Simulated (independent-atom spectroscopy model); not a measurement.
Simulated: refractive index n = 1 − δ + i β from Henke atomic scattering factors, independent atoms; the tables cover 30 eV to 30 keV.

The intended calculation: EuPaO₄, density 9.337 g/cm³, photon energy 2984.3 eV.

Problem. The run returned δ = 1.516e-01 and β = 2.746e-02. What was wrong with the input?

Solution. The density was typed in kg/m³, 1000 times too large, and δ and β scale with it. The sound input gives δ = 1.516e-04 and β = 2.746e-05. The typed input was:

```yaml
formula: EuPaO4
density: 9337   # g/cm3
photon_energy: 2984.3   # eV
```
